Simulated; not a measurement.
TaTe:
```yaml
crystal:
  lattice:
    - [1.77963, -5.03339, 0.00000]
    - [1.77963, 5.03339, 0.00000]
    - [0.00000, 0.00000, 4.68994]
  atoms:
    - { symbol: Te, position: [0.63745, 0.36255, 0.25000] }
    - { symbol: Ta, position: [0.92135, 0.07865, 0.25000] }
    - { symbol: Te, position: [0.36255, 0.63745, 0.75000] }
    - { symbol: Ta, position: [0.07865, 0.92135, 0.75000] }
```

Relaxed with PBEsol. Special points in fractions of this cell's reciprocal vectors: Γ (0.000, 0.000, 0.000); Y (-0.500, 0.500, 0.000); C0 (-0.281, 0.719, 0.000); Σ0 (0.281, 0.281, 0.000); Z (0.000, 0.000, 0.500); A0 (0.281, 0.281, 0.500); E0 (-0.281, 0.719, 0.500); T (-0.500, 0.500, 0.500); S (0.000, 0.500, 0.000); R (0.000, 0.500, 0.500).

Task: List the band energies nearest the Fermi level at these points for the unnamed program at the PBEsol level (PAW).

Result: In eV from the Fermi level; about four levels below and three above (degenerate sets whole), none deeper than 8.9 eV; points with the same levels are listed once.

```tsv
k	below	above
Γ	-2.31 -2.27 -1.94 -0.96	0.38 1.36 1.55
Y	-1.60 -1.09 -0.98 -0.34	1.59 1.85 1.97
C0	-4.26 -4.03 -1.40 -1.03	0.28 0.45 1.33
Z	-3.56 -3.56 -1.85 -1.85	0.81 0.81 1.58 1.58
A0	-3.46 -3.46 -2.23 -2.23	0.37 0.37 0.88 0.88
T	-3.08 -3.08 -1.78 -1.78	0.65 0.65 0.92 0.92
S	-1.31 -0.26 -0.12 -0.06	1.36 1.71 2.12
R	-4.15 -4.15 -2.42 -2.42	0.80 0.80 1.47 1.47
```

Space group Cmcm. The start of the workflow was typed in or built on a structure type; neither database checked (COD, Materials Project) lists it. Its standing as an ambient phase is unchecked. The cell was relaxed with PBEsol under the symmetry of its start; its stability against distortions is not shown here. No spin polarisation was allowed. Scalar-relativistic: spin–orbit coupling is off unless named, which matters more the heavier the elements.

Potentials: the earlier of the program's two PAW sets. The files were generated under PBE; for other functionals the program regenerates the frozen cores, and for LDA and PBEsol the local potential too.
